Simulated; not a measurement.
ZrW2:
Space group Fd-3m, origin choice 1 (No. 227); a = b = c = 7.654 Å, α = β = γ = 90.00°

```
atom  site  symmetry       x       y       z
----  ----  --------  ------  ------  ------
Zr      8b      -43m  0.5000  0.5000  0.5000
W      16c      .-3m  0.1250  0.1250  0.1250
```
(The calculation used a cell of 6 atoms; values per cell refer to that cell.)

Relaxed with PBE (plane waves, PAW). Indices refer to the conventional cell of Fd-3m, a = b = c = 7.6542 Å, α = β = γ = 90.00°.

### Question
Simulate the powder diffraction pattern (Mo Kα, λ = 0.71073 Å; lines above 1 %) up to 2θ = 45°.

### Answer
Simulated powder pattern, Mo Kα, λ = 0.71073 Å (kinematic, ideal powder, no thermal factors, no anomalous dispersion; the 30 strongest lines at most, above 1 %, up to 2θ = 45°):

```json
[
 {"2θ (°)": "9.22", "d (Å)": "4.419", "I/Imax (%)": "35", "hkl": "(111)"},
 {"2θ (°)": "15.09", "d (Å)": "2.706", "I/Imax (%)": "10", "hkl": "(220)"},
 {"2θ (°)": "17.72", "d (Å)": "2.308", "I/Imax (%)": "100", "hkl": "(311)"},
 {"2θ (°)": "18.51", "d (Å)": "2.210", "I/Imax (%)": "65", "hkl": "(222)"},
 {"2θ (°)": "21.41", "d (Å)": "1.914", "I/Imax (%)": "19", "hkl": "(400)"},
 {"2θ (°)": "23.35", "d (Å)": "1.756", "I/Imax (%)": "11", "hkl": "(331)"},
 {"2θ (°)": "26.29", "d (Å)": "1.562", "I/Imax (%)": "4.4", "hkl": "(422)"},
 {"2θ (°)": "27.92", "d (Å)": "1.473", "I/Imax (%)": "38", "hkl": "(511)+(333)"},
 {"2θ (°)": "30.45", "d (Å)": "1.353", "I/Imax (%)": "38", "hkl": "(440)"},
 {"2θ (°)": "31.88", "d (Å)": "1.294", "I/Imax (%)": "9.3", "hkl": "(531)"},
 {"2θ (°)": "34.15", "d (Å)": "1.210", "I/Imax (%)": "2.0", "hkl": "(620)"},
 {"2θ (°)": "35.45", "d (Å)": "1.167", "I/Imax (%)": "14", "hkl": "(533)"},
 {"2θ (°)": "35.87", "d (Å)": "1.154", "I/Imax (%)": "29", "hkl": "(622)"},
 {"2θ (°)": "37.53", "d (Å)": "1.105", "I/Imax (%)": "4.9", "hkl": "(444)"},
 {"2θ (°)": "38.73", "d (Å)": "1.072", "I/Imax (%)": "5.0", "hkl": "(711)+(551)"},
 {"2θ (°)": "40.66", "d (Å)": "1.023", "I/Imax (%)": "2.2", "hkl": "(642)"},
 {"2θ (°)": "41.79", "d (Å)": "0.996", "I/Imax (%)": "24", "hkl": "(731)+(553)"},
 {"2θ (°)": "43.61", "d (Å)": "0.957", "I/Imax (%)": "5.9", "hkl": "(800)"},
 {"2θ (°)": "44.67", "d (Å)": "0.935", "I/Imax (%)": "1.5", "hkl": "(733)"}
]
```

The workflow started from a Materials Project entry (that database holds measured and hypothetical structures alike); the Crystallography Open Database files this formula in space group No. 227, but the cells were not matched. Its standing as an ambient phase is unchecked. The cell was relaxed with PBE under the symmetry of its start; of distortions, only those at the zone centre were tested. No spin polarisation was allowed. Scalar-relativistic: spin–orbit coupling is off unless named, which matters more the heavier the elements.

Potentials: the later of the program's two PAW sets.
